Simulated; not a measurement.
In plane-wave PAW LDA, ZnS in the rock salt structure (Fm-3m) relaxes to a = 4.966 Å. Zn has 6 nearest neighbours from 2.48 Å (octahedral); S has 6 nearest neighbours from 2.48 Å (octahedral). Against the elements it lies at -0.57 eV/atom, with no fitted shifts.

Electronic character: metallic (no gap).

An equation-of-state fit gives a bulk modulus of 108 GPa. The relaxed-ion elastic constants in GPa are C11 = 175, C12 = 74.1, C44 = 58.1. The elastic constants imply a Debye temperature near 430 K. The phonon dispersion is unstable, down to 83i cm⁻¹. The highest mode at Γ lies at 121 cm⁻¹.

This is a known high-pressure phase of the composition, computed here at zero pressure and temperature. Symmetry was held in the LDA relaxation. As this level gives no gap, shear constants depend on the k-mesh and smearing (Fermi–Dirac, 0.1 eV here). As this level gives no gap, phonon frequencies hold no LO–TO term and depend on the k-mesh and smearing (Fermi–Dirac, 0.1 eV here). The references are the lowest solids computed at this level, not always the standard phases.

Potentials: the later of the program's two PAW sets.
